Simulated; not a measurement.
BAs in space group P6_222 (No. 180; B on 3d, As on 3c), the unnamed program at the PBEsol level (PAW). The conduction-band minimum lies at M, with 3 equivalent valleys. Second derivatives d²E/dk² of the lowest band at one valley (eV·Å²), along Cartesian directions:

```json
[
 {"direction": "[100]", "d²E/dk²": "23.62"},
 {"direction": "[010]", "d²E/dk²": "24.28"},
 {"direction": "[001]", "d²E/dk²": "39.68"},
 {"direction": "[110]", "d²E/dk²": "23.95"},
 {"direction": "[101]", "d²E/dk²": "31.67"},
 {"direction": "[011]", "d²E/dk²": "31.80"}
]
```

Problem. Find the principal effective masses, the density-of-states mass and the conductivity mass.

Solution. Off-diagonal terms follow from H_xy = H[110] − (H_xx + H_yy)/2, and m*/mₑ = 7.620 eV·Å² over each eigenvalue: 0.19, 0.31, 0.32. One valley's DOS mass (m₁m₂m₃)^(1/3) = 0.27, conductivity mass 3/(Σ 1/mᵢ) = 0.26 mₑ.

Problem. What effective density of states Nc follows at 300 K for parabolic valleys?

Solution. Nc = 2.509e19 × 3 × (0.27)^(3/2) ≈ 1.1e19 cm⁻³.

Problem. With the computed static dielectric constant 16.1 (mean of the diagonal), estimate a hydrogenic donor's binding energy and radius.

Solution. E = 13.606 eV × 0.26/16.1² ≈ 14 meV; a = 0.529 Å × ε/m* ≈ 33 Å. Semilocal masses tend to be too small where the gap is.

The start of the workflow was typed in or built on a structure type; neither database checked (COD, Materials Project) lists it. It is not the phase usual at ambient conditions (space group No. 216). The PBEsol relaxation kept the symmetry of its start; of distortions, only those at the zone centre were tested. Its formation energy is positive at this level, so the cell may be metastable or incomplete. Spin–orbit coupling is left out wherever it is not named.

Potentials: the earlier of the program's two PAW sets. The files were generated under PBE; for other functionals the program regenerates the frozen cores, and for LDA and PBEsol the local potential too.
